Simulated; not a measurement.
# TiO2 with indium replacing Ti: gradients before and after relaxing the atoms

Start: a supercell of TiO2 (rutile type, P4_2/mnm) built from a structure deposited in the COD, with all atoms left at the host's positions.

Space group Pmmm (No. 47); a = 6.4944, b = 6.4944, c = 8.8722 Å.

| site | Wyckoff | site symmetry | x | y | z |
| --- | --- | --- | --- | --- | --- |
| In | 1a | mmm | 0.0000 | 0.0000 | 0.0000 |
| Ti2 | 2q | mm2 | 0.0000 | 0.0000 | 0.3333 |
| Ti4 | 1f | mmm | 0.5000 | 0.5000 | 0.0000 |
| Ti5 | 2t | mm2 | 0.5000 | 0.5000 | 0.3333 |
| Ti7 | 2s | mm2 | 0.5000 | 0.0000 | 0.1667 |
| Ti8 | 1d | mmm | 0.5000 | 0.0000 | 0.5000 |
| Ti10 | 2r | mm2 | 0.0000 | 0.5000 | 0.1667 |
| Ti11 | 1g | mmm | 0.0000 | 0.5000 | 0.5000 |
| O13 | 2i | 2mm | 0.3050 | 0.0000 | 0.0000 |
| O14 | 4w | .m. | 0.3050 | 0.0000 | 0.3333 |
| O16 | 2k | 2mm | 0.8050 | 0.5000 | 0.0000 |
| O17 | 4x | .m. | 0.8050 | 0.5000 | 0.3333 |
| O19 | 4v | m.. | 0.5000 | 0.3050 | 0.1667 |
| O20 | 2p | m2m | 0.5000 | 0.3050 | 0.5000 |
| O22 | 4u | m.. | 0.0000 | 0.8050 | 0.1667 |
| O23 | 2n | m2m | 0.0000 | 0.8050 | 0.5000 |

One atom of each set is listed.

Level of theory: DFT, PBE, plane waves and PAW, scalar-relativistic, collinear spin, 420 eV cutoff, Γ-centred 3×3×2 k-points, Fermi–Dirac smearing 0.01 eV. Start moments as typed (μB): 1 on each In, none on the rest.

The largest force at the start is 4.0 eV/Å. Relaxing the ions at fixed cell moves them by 0.185 Å at most (atom 34, O) and 0.066 Å rms.

```
site  moved (Å)                   first shell before               first shell after  V_zz before (10²¹ V/m²)  η before
  In      0.000                   6 O at 1.95–1.98 Å              6 O at 2.05–2.13 Å                    -3.86      0.78
 Ti2      0.026                   6 O at 1.95–1.98 Å              6 O at 1.90–1.98 Å                    -2.82      0.15
 Ti5      0.001                   6 O at 1.95–1.98 Å              6 O at 1.94–1.95 Å                    -2.31      0.30
 Ti7      0.000                   6 O at 1.95–1.98 Å              6 O at 1.90–1.98 Å                    -2.76      0.61
Ti10      0.008                   6 O at 1.95–1.98 Å              6 O at 1.90–1.98 Å                    -1.96      0.25
Ti11      0.000                   6 O at 1.95–1.98 Å              6 O at 1.94–1.96 Å                    -2.24      0.20
 O13      0.069       2 Ti at 1.95 Å, 1 In at 1.98 Å  2 Ti at 1.90 Å, 1 In at 2.05 Å                     2.49      0.54
 O14      0.012                  3 Ti at 1.95–1.98 Å             3 Ti at 1.94–1.98 Å                     1.97      0.51
 O20      0.010                  3 Ti at 1.95–1.98 Å             3 Ti at 1.95–1.97 Å                     2.09      0.56
 O22      0.185  2 Ti at 1.95–1.98 Å, 1 In at 1.95 Å  2 Ti at 1.90 Å, 1 In at 2.13 Å                     4.40      0.54
 O23      0.019                  3 Ti at 1.95–1.98 Å             3 Ti at 1.94–1.96 Å                     2.32      0.60
```

Question: What are V_zz and η after the relaxation?

Answer: 

```json
{"site": "In", "V_zz after": "6.89", "η after": "0.75", "change of V_zz": "–"}
{"site": "Ti2", "V_zz after": "3.09", "η after": "0.08", "change of V_zz": "–"}
{"site": "Ti5", "V_zz after": "1.43", "η after": "0.82", "change of V_zz": "–"}
{"site": "Ti7", "V_zz after": "-3.49", "η after": "0.40", "change of V_zz": "-0.73"}
{"site": "Ti10", "V_zz after": "-4.44", "η after": "0.65", "change of V_zz": "–"}
{"site": "Ti11", "V_zz after": "-1.31", "η after": "0.31", "change of V_zz": "+0.93"}
{"site": "O13", "V_zz after": "3.50", "η after": "0.52", "change of V_zz": "+1.01"}
{"site": "O14", "V_zz after": "1.67", "η after": "0.24", "change of V_zz": "-0.30"}
{"site": "O20", "V_zz after": "1.66", "η after": "0.03", "change of V_zz": "-0.43"}
{"site": "O22", "V_zz after": "2.91", "η after": "0.36", "change of V_zz": "-1.49"}
{"site": "O23", "V_zz after": "2.19", "η after": "0.48", "change of V_zz": "-0.13"}
```

The largest change of V_zz along a kept axis is on O22, from 4.40 to 2.91. The whole tensor moves most on In, by 6.44 along its most changed direction. In per cent, |V_zz| changes by -42 to +27 on Ti, -34 to +41 on O (all sites that start above 2, bar those whose gradient vanishes or changes sign or whose main axis turns by over 40°). Where |V_zz| stays above 0.1 and the axes keep their order, η moves most on O14, from 0.51 to 0.24. On O23, O20 V_xx and V_yy change places (or their axes turn by over 50°), so the two values of η hide a larger change. On In, Ti2, Ti5, Ti10 the largest principal value lies along another axis in the second run, so the two V_zz can't be compared directly. The table leaves out 5 of the 16 sites, with |V_zz| up to 2.51; their tensors move by 0.30 at most along any direction. The statements above cover all sites. The host's own positions weren't relaxed first, so part of the change far from the defect can be the host's relaxation.

The defect repeats with the cell of 36 atoms, so it feels its images: sites between two images don't show the values beside a lone defect, and zeros or small values of η there can come from the images' arrangement. O and Ti carry a gradient in the pure host already, so the values there aren't the defect's effect alone. The defect cell has no gap above 0.1 eV on its mesh, so the values can hang on the smearing and the k-mesh. Without spin–orbit coupling (the program notes it for In) the gradients can shift by some per cent, and by up to a factor of two as the program warns. The cell keeps the host's lattice, and with the defect in it the PBE pressure is 11 GPa. The start moments die out, and the run ends without spin.
Before: The neighbours have not yet relaxed around the defect (largest force 4.0 eV/Å), so the values at and beside it are those of a strained start, not of the defect in a real crystal.
After: The relaxation keeps the site symmetry mmm of the start, so the impurity can't leave its site; a distortion that would localise the partly filled state isn't explored.

Of two timed runs behind this (inputs of 36 atoms), the shorter needed 71 s of wall time and the longer 3 min, on 4 threads of Arm Neoverse V1. Launch command: `dft run input.yaml --threads 4 --pin off --max-ram 8192MiB --backend cpu --events-out ev --progress --plain --runs-dir out`. The machines were shared, and the program was a development build.
